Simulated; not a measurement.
Question: Name crystals whose computed values (the unnamed program at the PBEsol level (PAW)) fall in these windows: Θ_D (K) 270 to 340; G_Hill (GPa) 28 to 38; gap (eV) 0.50 to 0.66.

Answer: 

```tsv
crystal	Θ_D (K)	G_Hill (GPa)	gap (eV)
InP, zinc blende	294	32.3	0.57
InP, wurtzite	292	31.8	0.64
```
Others may fit too.

Not the usual ambient phase: InP, wurtzite. All cells were relaxed under the symmetry of their starts (and spin orders); stability against distortions was not tested throughout. Spin–orbit coupling is left out wherever it is not named.

Potentials: the later of the program's two PAW sets.
